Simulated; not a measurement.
Calculated with an electronic-structure code: LuSi2Os2, vacancy hop by nudged elastic band

input.yaml:

```yaml
crystal:
  lattice:
    - [0.0, 8.199616, 0.0]
    - [8.199616, 0.0, 0.0]
    - [2.049904, 2.049904, -4.763587]
  atoms:
    - { symbol: Os, position: [0.37340954, 0.12463511, 0.49979908] }
    - { symbol: Os, position: [0.11762855, 0.37652478, 0.49892875] }
    - { symbol: Lu, position: [0.00354939, -0.00583692, 0.00573946] }
    - { symbol: Si, position: [0.18715269, 0.18723943, 0.25721648] }
    - { symbol: Si, position: [0.3140093, 0.30645077, 0.75229064] }
    - { symbol: Os, position: [0.37706335, 0.62444568, 0.49966383] }
    - { symbol: Os, position: [0.12542561, 0.87369247, 0.50145419] }
    - { symbol: Lu, position: [-0.00302636, 0.50043928, 0.00396215] }
    - { symbol: Si, position: [0.18810887, 0.68808735, 0.25007052] }
    - { symbol: Si, position: [0.31559561, 0.81487364, 0.75248566] }
    - { symbol: Os, position: [0.87589094, 0.12339515, 0.4987754] }
    - { symbol: Os, position: [0.62445707, 0.37223208, 0.50420393] }
    - { symbol: Lu, position: [0.5038811, -0.00160827, -0.00066176] }
    - { symbol: Si, position: [0.81403025, 0.30900991, 0.74579873] }
    - { symbol: Os, position: [0.87089602, 0.62285136, 0.50201123] }
    - { symbol: Os, position: [0.62225091, 0.87030739, 0.50644956] }
    - { symbol: Lu, position: [0.50424391, 0.49758879, -0.00085656] }
    - { symbol: Si, position: [0.68530087, 0.68698861, 0.24542236] }
    - { symbol: Si, position: [0.8142229, 0.81161181, 0.75248747] }
kpoints:
  mp_grid: { grid: [2, 2, 3] }
magnetization:
  spin_polarized: false
scf:
  occupations: { method: gaussian, width: 0.1 }
hamiltonian:
  pseudopotentials: { kind: paw }
  xc: pbe
basis:
  ecutwfc: 420
neb:
  images: 3
  relax_end_points: true
  climbing: true
  f_tol: 0.1
  max_iterations: 40
  order_check: false
  final_atoms:
    - { symbol: Os, position: [0.37340954, 0.12463511, 0.49979908] }
    - { symbol: Os, position: [0.11762855, 0.37652478, 0.49892875] }
    - { symbol: Lu, position: [0.00354939, -0.00583692, 0.00573946] }
    - { symbol: Si, position: [0.18715269, 0.18723943, 0.25721648] }
    - { symbol: Si, position: [0.3140093, 0.30645077, 0.75229064] }
    - { symbol: Os, position: [0.37706335, 0.62444568, 0.49966383] }
    - { symbol: Os, position: [0.12542561, 0.87369247, 0.50145419] }
    - { symbol: Lu, position: [-0.00302636, 0.50043928, 0.00396215] }
    - { symbol: Si, position: [0.18810887, 0.68808735, 0.25007052] }
    - { symbol: Si, position: [0.31559561, 0.81487364, 0.75248566] }
    - { symbol: Os, position: [0.87589094, 0.12339515, 0.4987754] }
    - { symbol: Os, position: [0.62445707, 0.37223208, 0.50420393] }
    - { symbol: Lu, position: [0.5038811, -0.00160827, -0.00066176] }
    - { symbol: Si, position: [0.68688458, 0.18669445, 1.23984916] }
    - { symbol: Os, position: [0.87089602, 0.62285136, 0.50201123] }
    - { symbol: Os, position: [0.62225091, 0.87030739, 0.50644956] }
    - { symbol: Lu, position: [0.50424391, 0.49758879, -0.00085656] }
    - { symbol: Si, position: [0.68530087, 0.68698861, 0.24542236] }
    - { symbol: Si, position: [0.8142229, 0.81161181, 0.75248747] }
```

The command:

```bash
dft run input.yaml --threads 4 --pin off --max-ram 8192MiB --backend cpu --events-out ev --progress --plain --runs-dir out
```

Origin of the cell: a database entry, scaled a little.

The cell is 2×2×1 cells of LuSi2Os2 with one Si taken out; atom 14 (Si) hops into the empty site, 2.35 Å away before the end points are relaxed. All atoms were shaken by about 0.02 Å first.

Output (shortened):

```
SCF iter   1: F=—  HF=-154465.210370 eV  Δρ=5.41e-3  dr2=1.05e-1  defer=25
SCF iter   2: F=—  HF=-154465.204178 eV  Δρ=2.97e-3  dr2=3.40e-2  defer=39
SCF iter   3: F=—  HF=-154465.200266 eV  Δρ=5.52e-4  dr2=1.80e-3  defer=39
[… 4 lines left out …]
SCF iter   8: F=—  HF=-154465.200458 eV  Δρ=1.16e-5  dr2=4.69e-7  defer=39
SCF iter   9: F=—  HF=-154465.200457 eV  Δρ=6.81e-6  dr2=1.55e-7
SCF iter  10: F=-154465.200457 eV  HF=-154465.200457 eV  Δρ=2.65e-6  dr2=3.47e-8
NEB iter   1: max|band force component| = 7.281e-1 eV/Å  barrier→ = 0.8409 eV  barrier← = 0.8409 eV  Δτ_max = 0.1283 Å  (62 SCF iters)
NEB iter   2: max|band force component| = 4.290e-1 eV/Å  barrier→ = 0.6604 eV  barrier← = 0.6604 eV  CI = image 2  Δτ_max = 0.0310 Å  (32 SCF iters)
NEB iter   3: max|band force component| = 8.993e-2 eV/Å  barrier→ = 0.6351 eV  barrier← = 0.6351 eV  CI = image 2  Δτ_max = 0.0000 Å  (30 SCF iters)
--- NEB band (5 images, 3 band iterations, 124 SCF iterations, 190 more in tests of the images' electronic states and relaxations of end points) ---
  forward barrier  = 0.635080 eV
  backward barrier = 0.635071 eV
  lagrangian_above_aufbau_ev (what the smearing adds, to first order; not taken off the barriers): saddle image -0.034157 eV, end points -0.031158 and -0.031270 eV
  climbing image's point = of an order that was not read
  energies are F+E_penalty+E_count in eV, relative to image 0
  image     s (Å)  Δ vs image 0  max|band force component| (eV/Å)
      0    0.0000      0.000000                                 —
      1    0.5101      0.299067                          8.915e-2
  *   2    1.0199      0.635080                          5.279e-2
      3    1.5296      0.299157                          8.993e-2
      4    2.0396      0.000009                                 —
```

The converged band:

```csv
image,path over all atoms (Å),ΔF (eV),Si x,y,z (Å)
0,0.00,0.000,4.13,8.28,-3.80
1,0.51,0.299,4.11,8.23,-4.26
2,1.02,0.635,4.09,8.20,-4.77
3,1.53,0.299,4.07,8.18,-5.28
4,2.04,0.000,4.05,8.12,-5.74
```

Highest image (2), forces in eV/Å:

```xyz
19
Lattice="0.000 8.200 0.000 8.200 0.000 0.000 2.050 2.050 -4.764" Properties=species:S:1:pos:R:3:forces:R:3 pbc="T T T" image=2
Os    2.051    4.229   -2.252    0.027    0.016   -0.007
Os    4.079    1.926   -2.523   -0.026   -0.016    0.007
Lu   -0.052    0.050    0.035   -0.034    0.023   -0.017
Si    2.062    2.021   -1.247   -0.025    0.024    0.034
Si    4.068    4.134   -3.528    0.025   -0.024   -0.034
Os    6.147    4.092   -2.390   -0.036    0.036    0.005
Os    8.183    2.063   -2.385    0.036   -0.036   -0.005
Lu    4.126    0.052   -0.002    0.026    0.028    0.021
Si    6.106    2.008   -1.245   -0.008    0.000   -0.015
Si    8.223    4.147   -3.530    0.008    0.000    0.015
Os    2.163    7.974   -2.358    0.038    0.052   -0.036
Os    3.967    6.381   -2.417   -0.038   -0.053    0.036
Lu   -0.046    4.053   -0.009   -0.026   -0.028   -0.021
Si    4.090    8.202   -4.769    0.000    0.000    0.000
Os    6.014    8.167   -2.526    0.033    0.006    0.026
Os    8.316    6.187   -2.249   -0.033   -0.005   -0.026
Lu    4.133    4.055   -0.047    0.033   -0.023    0.017
Si    6.137    6.156   -1.222    0.019    0.011   -0.028
Si    8.193    8.199   -3.553   -0.020   -0.011    0.027
```

Barrier of this path: 0.64 eV forwards, 0.64 eV backwards, after 3 band iterations.

Caveats: no moments, though an odd count or open d shells may carry them; no spin-orbit coupling, though heavy elements are present; the k mesh is coarse if the cell is a metal; a small cell with a neutral vacancy and no spin, whose shape can make like sites unlike; the cell is held at a rescaled volume, and strain moves barriers; the hop was drawn among near neighbours and need not be the easiest path; few images and a loose tolerance, and neither the top nor the ends were tested for their order.

It ran for 6 min on 4 threads of Intel(R) Xeon(R) Platinum 8259CL CPU @ 2.50GHz (Skylake/Cascade Lake) (shared host), peak memory 2.1 GiB, from the program's own first density.
